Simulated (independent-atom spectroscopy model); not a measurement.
**Angle-resolved photoemission from 1.4 nm Al on InP**

Calculated: angle-resolved photoelectron peak ratio of a uniform film on a substrate, with effective attenuation lengths from TPP-2M inelastic mean free paths (nominal band gaps) corrected for elastic scattering by the single-scattering albedo, Dirac-Hartree-Slater cross sections, magic-angle geometry in the dipole approximation. Angles are from the surface normal. Film Al (2.51 g/cm³) on InP (4.81 g/cm³), photon energy 1486.7 eV, peaks Al 2s (film) and In 3d5/2 (substrate).

Attenuation lengths: 2.83 nm for the film peak in the film, 2.24 nm for the substrate peak in the film and 1.98 nm in the substrate.

The ratio is R = R∞·[1 − exp(−d/(L_f cos θ))]/exp(−d/(L_s cos θ)), with L_f and L_s the first two lengths and R∞ = 0.2326 the ratio of the bulk signals, which holds the third.

```
emission angle (°)  film/substrate ratio
                 0                 0.169
                10                 0.173
                20                 0.185
                30                 0.208
                40                 0.250
                45                 0.283
                50                 0.330
                55                 0.399
```
